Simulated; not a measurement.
A run. Input:

Input:
```yaml
crystal:
  lattice:
    - [0.0, 3.3072396359, 3.3072396359]
    - [3.3072396359, 0.0, 3.3072396359]
    - [3.3072396359, 3.3072396359, 0.0]
  atoms:
    - { symbol: Rb, position: [0.0, 0.0, 0.0] }
    - { symbol: Cl, position: [0.5, 0.5, 0.5] }
kpoints:
  mp_grid: { grid: [6, 6, 6] }
hamiltonian:
  xc: r2scan
  pseudopotentials: { kind: paw }
scf:
  occupations: { method: fixed }
output:
  optics: { e_range: [0.0, 15.0], de: 0.05, sigma: 0.1, bands: { spectra_wanted_up_to: 12 eV } }
```

Output (shortened):

```
output.optics: the spectra are integrated over the Brillouin zone by k·p interpolation around the k-points, where levels, occupations, output.optics.sigma and …
Pseudopotentials: kind: paw
Pseudopotential: Rb, paw, valence charge 9
Pseudopotential: Cl, paw, valence charge 7
Functional definition: r2SCAN
Crystal: 2 atoms, lattice volume = 72.348 Å³
Basis set: ecut = 500 eV, 1837 PW (Γ), exchange–correlation on 144×144×144 points (64 copies of the dense FFT grid, shifted against one another)
Bands: 12, of which v1, the nominal top of the filled ones, is band 8 counted from 1 (7 counted from 0)
Symmetry: 48 space group operations
Space group: Fm-3m (ITA 225), of the structure as read, at distance tolerance 4.2e-5 Å
k-points: 16 of 216
PAW frozen core: Rb, regenerated for the run's functional
PAW frozen core: Cl, regenerated for the run's functional
Initial wavefunctions: pseudopotential atomic-orbital guess
Eigensolver: davidson
Functional: x = r2scan, c = r2scan; τ floored in thin density (d = 2e-4 eV/Å³)
SCF iter   1: F=—  HF=-4365.943326 eV  |F-HF|=—  |Δ(HF+E_count)|=         —  Δρ=3.80e-3  dr2=4.98e-3  dr2_τ=1.73e-3  ethr=1.77e-3  ⟨swp⟩=6.6  Hψ=1121  notcnv=0  defer=30
all-band conjugate gradients solve this SCF's bands
preconditioner: auto → none
SCF iter   2: F=—  HF=-4365.964479 eV  |F-HF|=—  |Δ(HF+E_count)|=   2.12e-2  Δρ=1.82e-3  dr2=8.29e-4  dr2_τ=1.10e-4  ethr=3.11e-5  ⟨swp⟩=3.0  Hψ=520  notcnv=0  defer=30
SCF iter   3: F=—  HF=-4365.964706 eV  |F-HF|=—  |Δ(HF+E_count)|=   2.27e-4  Δρ=6.04e-4  dr2=1.11e-4  dr2_τ=3.46e-5  ethr=5.18e-6  ⟨swp⟩=3.2  Hψ=344  notcnv=0  defer=30
SCF iter   4: F=—  HF=-4365.964728 eV  |F-HF|=—  |Δ(HF+E_count)|=   2.23e-5  Δρ=5.78e-5  dr2=1.45e-6  dr2_τ=1.25e-7  ethr=6.94e-7  ⟨swp⟩=2.0  Hψ=267  notcnv=0  defer=29
SCF iter   5: F=—  HF=-4365.964718 eV  |F-HF|=—  |Δ(HF+E_count)|=   1.01e-5  Δρ=9.76e-6  dr2=3.12e-8  dr2_τ=2.26e-8  ethr=9.07e-9  ⟨swp⟩=2.0  Hψ=305  notcnv=0  defer=10
SCF iter   6: F=—  HF=-4365.964718 eV  |F-HF|=—  |Δ(HF+E_count)|=   4.34e-8  Δρ=3.26e-6  dr2=4.80e-9  dr2_τ=3.84e-9  ethr=1.95e-10  ⟨swp⟩=2.0  Hψ=320  notcnv=0  defer=10
SCF iter   7: F=—  HF=-4365.964718 eV  |F-HF|=—  |Δ(HF+E_count)|=   5.33e-9  Δρ=8.58e-7  dr2=3.29e-10  dr2_τ=7.97e-12  ethr=3.00e-11  ⟨swp⟩=2.0  Hψ=318  notcnv=0  defer=10
SCF iter   8: F=-4365.964718 eV  HF=-4365.964718 eV  |F-HF|=2.73e-12  |Δ(HF+E_count)|=  2.73e-12  Δρ=1.35e-7  dr2=7.48e-12  dr2_τ=4.68e-13  ethr=1.00e-12  ⟨swp⟩=4.8  Hψ=1009  notcnv=0
SCF 1 converged in 8 iterations: F = -4365.964718 eV  dr2 = 7.48e-12
NSCF: frozen V_eff on 16 k-points
Optics k sum: 0 of 16 k-points
Optics k sum: 1 of 16 k-points
Optics k sum: 2 of 16 k-points
Optics k sum: 3 of 16 k-points
Optics k sum: 4 of 16 k-points
Optics k sum: 5 of 16 k-points
Optics k sum: 6 of 16 k-points
Optics k sum: 7 of 16 k-points
Optics k sum: 8 of 16 k-points
Optics k sum: 9 of 16 k-points
Optics k sum: 10 of 16 k-points
Optics k sum: 11 of 16 k-points
Optics k sum: 12 of 16 k-points
Optics k sum: 13 of 16 k-points
Optics k sum: 14 of 16 k-points
Optics k sum: 15 of 16 k-points
Optics k sum: 16 of 16 k-points
Optics k sum: 0 of 16 k-points
Optics k sum: 1 of 16 k-points
Optics k sum: 2 of 16 k-points
Optics k sum: 3 of 16 k-points
Optics k sum: 4 of 16 k-points
Optics k sum: 5 of 16 k-points
Optics k sum: 6 of 16 k-points
Optics k sum: 7 of 16 k-points
Optics k sum: 8 of 16 k-points
Optics k sum: 9 of 16 k-points
Optics k sum: 10 of 16 k-points
Optics k sum: 11 of 16 k-points
Optics k sum: 12 of 16 k-points
Optics k sum: 13 of 16 k-points
Optics k sum: 14 of 16 k-points
Optics k sum: 15 of 16 k-points
Optics k sum: 16 of 16 k-points
NSCF: frozen V_eff on 1 k-points
NSCF: frozen V_eff on 1 k-points
output.optics: what the bands over the 24 summed would add to eps1, eps2 and the energy-loss function is held between a lower and an upper bound (8 Lanczos …
SCF converged after 8 iterations
Free energy (F): -4365.964718 eV
Harris-Foulkes:  -4365.964718 eV  (|F-HF|=2.73e-12)
Internal energy: -4365.964718 eV  (E = F + TS)
E sigma→0 (E₀):  -4365.964718 eV
Fermi energy:    0.485157 eV
--- Per-component energies (eV) ---
  E_band       = -118.061733
  E_kinetic    = 354.836102
  E_local      = -814.238811  (includes V_loc(G=0)·N_el)
  E_nonlocal   = 200.376545
  E_hartree    = 222.722191
  E_xc         = -229.796207
  E_vxc        = -287.212261  (∫ρ·V_xc dr)
  E_paw        = -3301.346585  (= ΣΔE_a)
  E_vpaw       = -32.834871  (= ΣTr[D̂ρ^β])
  E_aug_tail   = 0.000037  (compensation charges beyond the density's cutoff)
  E_vtau       = 15.567197  (kinetic-family band-sum trace: ∫τ·v_τ [+ j·A + Jᵃ·Aᵃ] dr)
  E_ewald      = -798.234655
  E_core_change = -0.283334  (= ΣΔE_core)
  E_smearing   =  0.000000  (= −TS)
  E_closure    =  0.000000  (closes the sum)
  Σ components = -4365.964718   (vs F -4365.964718, Δ=0.00e0)
  [band-id]    e_kinetic+e_local+e_nonlocal+2·e_hartree+e_vxc+e_vpaw+e_augmentation_tail+e_vtau = -118.061680   (vs E_band -118.061733, Δ=5.29e-5)
--- Band table (eV; the first three rows and the last of 16) ---
  k-point 0: bands = ["-24.2224", "-12.0390", "-7.7076", "-7.7076", "-7.7076", "0.4852", "0.4852", "0.4852", "6.0372", "9.0777", "9.0777", "9.0777"]
  k-point 1: bands = ["-24.2186", "-12.0530", "-7.7102", "-7.7102", "-7.7011", "0.2451", "0.4016", "0.4016", "6.6451", "8.8439", "9.4290", "9.4290"]
  k-point 2: bands = ["-24.2111", "-12.0807", "-7.7154", "-7.7154", "-7.6887", "-0.1606", "0.2428", "0.2428", "7.9463", "8.7845", "10.4054", "10.4054"]
  k-point 15: bands = ["-24.2030", "-12.0156", "-7.9120", "-7.8388", "-7.7225", "0.1445", "0.1971", "0.3063", "7.8532", "9.5027", "10.0651", "11.1489"]
  band table: 12 of 12 bands, residual norms ≤ 1.0e-3 eV
```

Cost: roughly 14 core-seconds on shared cores.

The r²SCAN relaxation kept the symmetry of its start; phonons on a q-mesh show no instability. Spin–orbit coupling is left out wherever it is not named.

Potentials: the later of the program's two PAW sets.

The program is a plane-wave DFT code.
